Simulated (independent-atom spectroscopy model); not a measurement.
**X-ray reflectivity of Ni / Nb₂O₅ / Ag / BaTiO₃ / Al₂O₃**

Simulated: specular X-ray reflectivity by Parratt recursion with Névot-Croce roughness and Henke factors; no beam divergence or background; θ is the grazing angle of incidence, not 2θ. Photon energy 10000 eV; layers from the top.

| layer | density (g/cm³) | thickness (nm) | roughness of its top (nm) |
| --- | --- | --- | --- |
| Ni | 8.48 | 30.2 | 0.12 |
| Nb₂O₅ | 4.39 | 13.7 | 0.56 |
| Ag | 9.76 | 4.76 | 0.85 |
| BaTiO₃ | 5.98 | 40.6 | 0.37 |
| Al₂O₃ | 3.95 | substrate | 0.71 |

(θ (°), log₁₀ R): (0.060, -0.02), (0.070, -0.02), (0.080, -0.02), (0.090, -0.03), (0.100, -0.03), (0.110, -0.03), (0.120, -0.04), (0.130, -0.04), (0.140, -0.04), (0.150, -0.05), (0.160, -0.05), (0.170, -0.06), (0.180, -0.06), (0.190, -0.07), (0.200, -0.07), (0.210, -0.08), (0.220, -0.08), (0.230, -0.09), (0.240, -0.10), (0.250, -0.11), (0.260, -0.12), (0.270, -0.13), (0.280, -0.15), (0.290, -0.17), (0.300, -0.20), (0.310, -0.24), (0.320, -0.30), (0.330, -0.41), (0.340, -0.56), (0.350, -0.66), (0.360, -0.76), (0.370, -0.90), (0.380, -0.94), (0.390, -0.92), (0.400, -1.11), (0.410, -1.47), (0.420, -1.54), (0.430, -1.23), (0.440, -1.06), (0.450, -1.10)

The reflectivity stays below one half from 0.32° on. Away from its ends the grid shows 1 minimum deeper than 0.02 in log₁₀ R, and log₁₀ R is -1.1 at 0.45°. Above the critical angle this step would barely resolve the fastest fringes.
